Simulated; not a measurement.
LiCl (rock salt, Fm-3m) at seven volumes, LDA (plane waves, PAW), scaled uniformly. One row is withheld.

| V (Å³/atom) | P (GPa) | gap on the k-mesh (eV) |
|---|---|---|
| 13.919 | 4.73 | 6.56 |
| 14.377 | 2.89 | 6.54 |
| 14.836 | 1.33 | 6.51 |
| 15.295 | 0.00 | 6.48 |
| 15.754 | -1.14 | 6.40 |
| 16.213 | -2.10 | 6.22 |
| 16.672 | ? | ? |

Q: Fit the shown pressures and predict the withheld one.

A: P = (3/2)B₀(x^(7/2) − x^(5/2))[1 + (3/4)(B′ − 4)(x − 1)] with x = (V₀/V)^(2/3). Least squares on the six rows gives V₀ = 15.294 Å³/atom, B₀ = 40.9 GPa, B′ = 4.35. At V = 16.672, x = 0.9441 and P = -2.93 GPa. The run itself gave -2.92 GPa.

Q: Do the same for the gap.

A: A parabola in y = ln(V/V₀) gives E_g = 6.47 + (-2.7)y + (-20)y² eV; at y = 0.0863 that is 6.09 eV. The run gave 6.05 eV. The parabola is only a rough interpolation here: the gap falls slowly up to 15.295 Å³/atom and much faster from 15.754 on, as when another k-point takes over a band edge. The fitted curvature smooths over this kink and doesn't describe any single transition.

The cell was relaxed with LDA under the symmetry of its start; phonons on a q-mesh show no instability.

Potentials: the later of the program's two PAW sets.
